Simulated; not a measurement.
**LiB₆ and its competing phases**

Method: DFT PBE, scalar-relativistic, plane waves, PAW. Settings: cutoff 420 eV, Γ-centred meshes spaced at most about 0.3 Å⁻¹, and about 0.25 Å⁻¹ or finer for metals (2π included), Gaussian smearing. No spin polarisation.

The zero of energy is the elements' standard structures at the same level; no fitted shifts are applied.

All energies are static (0 K, no zero-point motion).

The competitors are the elements and 2 reference phases of this chemical system (from databases or known types: LiB, LiB3), relaxed at the same level; other known phases may be missing.

The candidate was reached from: 4-, 6-connected net, elements by coordination, changed on relaxing.

```cif
data_structure
_symmetry_space_group_name_H-M 'P 1'
_symmetry_Int_Tables_number 1
_cell_length_a 3.7723
_cell_length_b 3.7723
_cell_length_c 3.7723
_cell_angle_alpha 89.401
_cell_angle_beta 89.401
_cell_angle_gamma 89.401
_cell_volume 53.67
loop_
_atom_site_label
_atom_site_type_symbol
_atom_site_fract_x
_atom_site_fract_y
_atom_site_fract_z
_atom_site_occupancy
Li1 Li 0.00000 0.00000 0.00000 1
B1 B 0.50000 0.17154 0.82846 1
B2 B 0.82846 0.50000 0.17154 1
B3 B 0.17154 0.82846 0.50000 1
B4 B 0.50000 0.82846 0.17154 1
B5 B 0.17154 0.50000 0.82846 1
B6 B 0.82846 0.17154 0.50000 1
```

The lowest competing mixture at this composition:

```json
{"phase": "B", "space group": "-", "source": "element", "share of atoms": "0.4286", "ΔE_f (eV/atom)": "0.000"}
{"phase": "LiB3", "space group": "P4/mbm (No. 127)", "source": "Materials Project", "share of atoms": "0.5714", "ΔE_f (eV/atom)": "-0.243"}
```

Question: What are the hull's energy here, the candidate's formation energy and its margin?

Answer: The hull lies at -0.139 eV/atom, the weighted sum of the last column. The candidate has 0.549 eV/atom, which is 0.69 eV/atom above it. The candidate matches no cell in the subsets of the Crystallography Open Database and the Materials Project at hand. The margin is far too high for a likely synthesis. It holds B–B nets (shortest 1.74 Å).
